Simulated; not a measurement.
The relaxed structure here is a generated cell of FeSi: the first start was made by a random draw of sites in a space group, and the end was not matched to a known phase here, so it may be hypothetical.

The end point of a relaxation of FeSi. The numbers are results of r2SCAN (plane waves to 500 eV, PAW, scalar-relativistic), not measurements.

```cif
data_FeSi
_chemical_formula_sum 'Fe1 Si1'
_space_group_name_H-M_alt 'P 1'
_space_group_IT_number 1
_cell_length_a 3.36735
_cell_length_b 3.36735
_cell_length_c 2.59455
_cell_angle_alpha 90.000
_cell_angle_beta 90.000
_cell_angle_gamma 90.000
loop_
_space_group_symop_operation_xyz
  'x, y, z'
loop_
_atom_site_label
_atom_site_type_symbol
_atom_site_fract_x
_atom_site_fract_y
_atom_site_fract_z
_atom_site_occupancy
Fe1 Fe 0.50000 0.50000 0.50000 1
Si1 Si 0.00000 0.00000 0.50000 1
```

Problem. Find the space group and the Wyckoff positions (tolerance 0.01 Å).

Solution. Space group P4/mmm (No. 123); a = b = 3.367 Å, c = 2.595 Å, α = β = γ = 90.00°

```tsv
atom	site	symmetry	x	y	z
Fe	1d	4/mmm	0.5000	0.5000	0.5000
Si	1b	4/mmm	0.0000	0.0000	0.5000
```

Problem. Give the shortest distances between elements (the closest pairs, up to four, under 3.6 Å).

Solution. Fe–Si 2.38 Å; Fe–Fe 2.59 Å; Si–Si 2.59 Å.

```yaml
volume_per_atom: 14.71 Å³
band_gap: no gap (metallic)
Density of states at the Fermi level: about 0.86 states/eV/atom (0.05 eV Fermi–Dirac broadening, 14×14×18 k-mesh)
magnetic_moment: net 1.38 μB/atom, ferromagnetic
```

Spin state reached: ferromagnetic (net 1.38 μB/atom), from parallel starting moments; other spin orders were not run from this start. r2SCAN tends to overstate moments in metals.

The run could not lose the symmetry of its start: the end is stationary, and may be a saddle point rather than a minimum.

All atoms sit on sites fixed by symmetry, so only the cell could relax.
